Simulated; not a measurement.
AcTl₂ (MoSi2-type structure)

The computed numbers are results of PBE, scalar-relativistic (no spin polarisation) in a plane-wave PAW code at 600 eV, 12×12×12 k-mesh, Gaussian smearing of 0.05 eV. The datasets are the program's generated set soft_2.

```
CELL_PARAMETERS angstrom
-1.99948 1.99948 6.20623
1.99948 -1.99948 6.20623
1.99948 1.99948 -6.20623
ATOMIC_POSITIONS crystal
Ac 0.00000 0.00000 0.00000
Tl 0.32005 0.32005 0.00000
Tl 0.67995 0.67995 0.00000
```

This is a trial structure made by placing the elements on a prototype's sites, so it needn't be the stable form.

Cell and atoms are those of this level's equilibrium.

The cell has space group I4/mmm (read at 0.01 Å). In it the stress is -0.03, -0.03, 0.06, 0.00, 0.00, 0.00 GPa, so the shape isn't fully relaxed, and the largest force component 0.003 eV/Å. Each change below starts from this cell, without further relaxation. Stress is in GPa, positive in compression, in the order xx, yy, zz, yz, xz, xy; energies are counted from the cell above and are free energies with the smearing's entropy, which match forces and stress in a metal.

Problem. One atom was moved along a Cartesian axis, and these forces appeared. Which atom, and about how far?
```tsv
atom	Fx (eV/Å)	Fy	Fz
Ac1	0.000	0.000	0.029
Tl2	0.000	0.000	0.020
Tl3	0.000	0.000	-0.049
```

Solution. Atom 3 (Tl) is moved by 0.02 Å along z; the energy changes by 0.5 meV per cell.

Spin–orbit coupling, which matters for such heavy elements, is left out.

Cost: of two timed runs behind this (PBE single point; inputs of 3 atoms), the shorter needed 72 s of wall time and the longer 4.1 min, on 2 threads (processor not recorded). The program was a development build.
